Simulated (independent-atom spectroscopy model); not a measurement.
## X-ray reflectivity of SrTiO₃ / Ru / HfN / CuO / InP

Calculated: specular X-ray reflectivity by Parratt recursion with Névot-Croce roughness and Henke factors; no beam divergence or background; θ is the grazing angle of incidence, not 2θ. Photon energy 17479.3 eV; layers from the top.

| layer | density (g/cm³) | thickness (nm) | roughness of its top (nm) |
| --- | --- | --- | --- |
| SrTiO₃ | 4.9 | 10.4 | 0.83 |
| Ru | 11.87 | 4.48 | 0.26 |
| HfN | 12.49 | 2.22 | 0.59 |
| CuO | 5.71 | 4.13 | 0.74 |
| InP | 4.81 | substrate | 0.36 |

(θ (°), log₁₀ R): (0.070, -0.02), (0.090, -0.03), (0.110, -0.04), (0.130, -0.06), (0.150, -0.11), (0.170, -0.25), (0.190, -0.51), (0.210, -0.54), (0.230, -0.58), (0.250, -0.78), (0.270, -1.13), (0.290, -1.65), (0.310, -2.20), (0.330, -2.36), (0.350, -2.42), (0.370, -2.68), (0.390, -3.06), (0.410, -2.89), (0.430, -2.61), (0.450, -2.53), (0.470, -2.62), (0.490, -2.80), (0.510, -2.94), (0.530, -2.96), (0.550, -2.99), (0.570, -3.12), (0.590, -3.36), (0.610, -3.65), (0.630, -3.83), (0.650, -3.90), (0.670, -3.96), (0.690, -4.01), (0.710, -4.02), (0.730, -3.99), (0.750, -3.99), (0.770, -4.00), (0.790, -4.02), (0.810, -4.05), (0.830, -4.10), (0.850, -4.19), (0.870, -4.29), (0.890, -4.41), (0.910, -4.54), (0.930, -4.68), (0.950, -4.76), (0.970, -4.74), (0.990, -4.66), (1.010, -4.60), (1.030, -4.58), (1.050, -4.61)

The reflectivity stays below one half from 0.19° on. Away from its ends the grid shows 3 minima deeper than 0.02 in log₁₀ R, and log₁₀ R is -4.6 at 1.05°.
